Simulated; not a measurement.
Data:

Co:
```yaml
crystal:
  lattice:
    - [0.00000, 3.20655, 3.20655]
    - [3.20655, 0.00000, 3.20655]
    - [3.20655, 3.20655, 0.00000]
  atoms:
    - { symbol: Co, position: [0.75000, 0.75000, 0.75000] }
    - { symbol: Co, position: [0.50000, 0.50000, 0.50000] }
    - { symbol: Co, position: [0.12500, 0.12500, 0.62500] }
    - { symbol: Co, position: [0.12500, 0.62500, 0.12500] }
    - { symbol: Co, position: [0.12500, 0.12500, 0.12500] }
    - { symbol: Co, position: [0.62500, 0.12500, 0.12500] }
```
The run is spin-polarised.

This is the PBEsol-relaxed structure.

Task: All from PBEsol in a plane-wave PAW code, unless another level is named. Predict the magnetic order.

Result: ferromagnetic.

Space group Fd-3m. The workflow started from a Materials Project entry (that database holds measured and hypothetical structures alike); the Crystallography Open Database copy checked does not list it. It is not the phase usual at ambient conditions (space group No. 194). The PBEsol relaxation kept the symmetry of its start; whether a distortion lowers the energy is not shown. The final state is ferromagnetic, chosen from 4 collinear starts compared on coarse meshes (ties went to the first, and starts can fall back to one state), not a proven ground state.

Potentials: the earlier of the program's two PAW sets. The files were generated under PBE; for other functionals the program regenerates the frozen cores, and for LDA and PBEsol the local potential too.
